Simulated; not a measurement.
CrCuO2 (delafossite type, space group R-3m)

```xyz
4
Lattice="1.4819 0.8556 5.6401 -1.4819 0.8556 5.6401 0.0000 -1.7111 5.6401" Properties=species:S:1:pos:R:3 pbc="T T T"
Cu     0.0000     0.0000     0.0000
Cr     0.0000     0.0000     8.4602
O      0.0000     0.0000     1.8295
O      0.0000     0.0000    15.0910
```

Scan: atom 1 (Cu, nearest neighbour O at 1.829 Å; its periodic images, 2.96 Å or more away, move with it) is displaced towards the nearest neighbour, direction (0.000, 0.000, -1.000) in Cartesian axes, by s. The other atoms stay.

Method: PBEsol (plane waves to 420 eV, PAW, scalar-relativistic). k mesh 10×10×10 (Γ-centred), Fermi-Dirac smearing 0.05 eV. The energy includes the smearing's −TS. Left out: 2 of 11 points, with atoms too close for the PAW data. CrCuO2 is run spin-polarised and with no Hubbard U. CrCuO2 was relaxed with its symmetry unable to fall. Relaxed CrCuO2 ends ferromagnetic. The magnetic order is the one the run started from; other orders were not tried. ΔE is measured from the undisplaced structure.

```json
[
 {"s (Å)": "-0.296", "moment (μB/cell)": "3.00", "ΔE (eV/cell)": "1.427"},
 {"s (Å)": "-0.222", "moment (μB/cell)": "3.00", "ΔE (eV/cell)": "?"},
 {"s (Å)": "-0.148", "moment (μB/cell)": "3.00", "ΔE (eV/cell)": "?"},
 {"s (Å)": "-0.074", "moment (μB/cell)": "3.00", "ΔE (eV/cell)": "?"},
 {"s (Å)": "0.000", "moment (μB/cell)": "3.00", "ΔE (eV/cell)": "0.000"},
 {"s (Å)": "0.074", "moment (μB/cell)": "3.00", "ΔE (eV/cell)": "?"},
 {"s (Å)": "0.148", "moment (μB/cell)": "3.00", "ΔE (eV/cell)": "?"},
 {"s (Å)": "0.222", "moment (μB/cell)": "3.00", "ΔE (eV/cell)": "?"},
 {"s (Å)": "0.296", "moment (μB/cell)": "3.00", "ΔE (eV/cell)": "1.427"}
]
```

Complete the blanks.


- -0.222, ΔE (eV/cell): 0.735
- -0.148, ΔE (eV/cell): 0.306
- -0.074, ΔE (eV/cell): 0.073
- 0.074, ΔE (eV/cell): 0.073
- 0.148, ΔE (eV/cell): 0.306
- 0.222, ΔE (eV/cell): 0.735

(For displaced atoms, the force is minus the slope of the energy, and its curvature is a force constant, which sets phonon frequencies.)
